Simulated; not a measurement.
AlNi:
Space group Pm-3m (No. 221); a = b = c = 2.862 Å, α = β = γ = 90.00°

| atom | site | symmetry | x | y | z |
|---|---|---|---|---|---|
| Ni | 1a | m-3m | 0.0000 | 0.0000 | 0.0000 |
| Al | 1b | m-3m | 0.5000 | 0.5000 | 0.5000 |

Relaxed with PBEsol.

Which orbitals make up the states near the Fermi level in DFT-PBEsol with PAW potentials?

Within 0.5 eV of the Fermi level: Ni 3d 58 %, Al 3p 29 %. Projections are on Löwdin-orthogonalised atomic valence shells; empty p or d shells of many metals are not among them.

Tabulate the density of states.

States/eV per cell of 2 atoms, in 0.25 eV bins, energy from the Fermi level.

```
E (eV)  total  Ni 3d  Al 3p  Al 3s
------  -----  -----  -----  -----
-7.85    0.35   0.02   0.16   0.11
-7.60    0.37   0.02   0.17   0.12
-7.35    0.40   0.03   0.18   0.14
-7.10    0.44   0.04   0.18   0.17
-6.85    0.46   0.05   0.19   0.17
-6.60    0.49   0.07   0.20   0.17
-6.35    0.52   0.09   0.22   0.17
-6.10    0.57   0.12   0.22   0.17
-5.85    0.62   0.17   0.23   0.18
-5.60    0.69   0.23   0.23   0.19
-5.35    0.68   0.25   0.23   0.16
-5.10    0.63   0.23   0.24   0.11
-4.85    0.65   0.24   0.25   0.10
-4.60    0.71   0.29   0.27   0.09
-4.35    0.86   0.37   0.31   0.09
-4.10    1.72   0.95   0.55   0.09
-3.85    1.79   1.11   0.52   0.08
-3.60    1.51   1.04   0.37   0.06
-3.35    2.31   1.77   0.46   0.03
-3.10    3.29   2.48   0.73   0.01
-2.85    2.37   1.97   0.33   0.00
-2.60    2.21   1.93   0.17   0.00
-2.35    3.88   3.60   0.14   0.01
-2.10    6.82   6.38   0.26   0.02
-1.85    5.78   5.40   0.22   0.01
-1.60    3.26   3.01   0.16   0.01
-1.35    0.77   0.60   0.11   0.01
-1.10    0.54   0.43   0.08   0.00
-0.85    0.57   0.43   0.10   0.00
-0.60    1.95   1.53   0.30   0.02
-0.35    1.24   0.83   0.28   0.04
-0.10    0.91   0.52   0.27   0.04
0.15     0.73   0.36   0.25   0.04
0.40     0.62   0.27   0.24   0.04
0.65     0.52   0.20   0.22   0.04
0.90     0.45   0.15   0.20   0.03
1.15     0.37   0.11   0.18   0.03
1.40     0.31   0.08   0.15   0.02
1.65     0.35   0.08   0.12   0.02
1.90     0.40   0.08   0.10   0.03
2.15     0.57   0.11   0.10   0.06
2.40     0.80   0.16   0.15   0.13
2.65     0.88   0.18   0.21   0.18
2.90     0.87   0.18   0.22   0.23
3.15     0.81   0.15   0.24   0.21
3.40     0.78   0.13   0.25   0.21
3.65     0.77   0.11   0.25   0.22
3.90     0.76   0.10   0.25   0.22
4.15     0.73   0.09   0.25   0.20
4.40     0.74   0.08   0.25   0.20
4.65     0.75   0.08   0.28   0.19
```

Symmetry was held in the PBEsol relaxation; of distortions, only those at the zone centre were tested. The workflow began spin-polarised and lost its moments.

Potentials: the earlier of the program's two PAW sets. The files were generated under PBE; for other functionals the program regenerates the frozen cores, and for LDA and PBEsol the local potential too.
